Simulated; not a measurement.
NaSnN:
Space group P6₃mc (No. 186); a = b = 3.331 Å, c = 10.881 Å, α = β = 90.00°, γ = 120.00°

```json
[
 {"atom": "Sn", "site": "2a", "symmetry": "3m.", "x": "0.0000", "y": "0.0000", "z": "0.0011"},
 {"atom": "Na", "site": "2b", "symmetry": "3m.", "x": "0.3333", "y": "0.6667", "z": "0.2444"},
 {"atom": "N", "site": "2b", "symmetry": "3m.", "x": "0.6667", "y": "0.3333", "z": "0.0991"}
]
```

Relaxed with r²SCAN.

**Question.** Tabulate the valence density and the electron localisation function along the shortest Sn–Na contact (3.27 Å), DFT-r²SCAN with PAW potentials.

**Answer.** 

```tsv
distance from Sn (Å)	density (e/Å³)	ELF
0.33	10.07	0.01
0.49	5.50	0.05
0.65	2.52	0.16
0.82	1.07	0.24
0.98	0.48	0.21
1.15	0.26	0.17
1.31	0.17	0.15
1.47	0.12	0.13
1.64	0.10	0.09
1.80	0.08	0.06
1.96	0.06	0.03
2.13	0.07	0.01
2.29	0.12	0.03
2.45	0.29	0.26
2.62	1.26	0.57
2.78	5.17	0.61
2.94	12.08	0.47
```

The density is the valence pseudo-density with augmentation charge, so density and ELF within about 1 Å of a nucleus are not all-electron values.

Space group P6_3mc. The workflow started from an entry of the Crystallography Open Database (COD, 220 K). Whether it is the stable phase at ambient conditions was not checked. The cell was relaxed with r²SCAN under the symmetry of its start; whether a distortion lowers the energy is not shown. Scalar-relativistic: spin–orbit coupling is off unless named, which matters more the heavier the elements.

Potentials: the later of the program's two PAW sets.
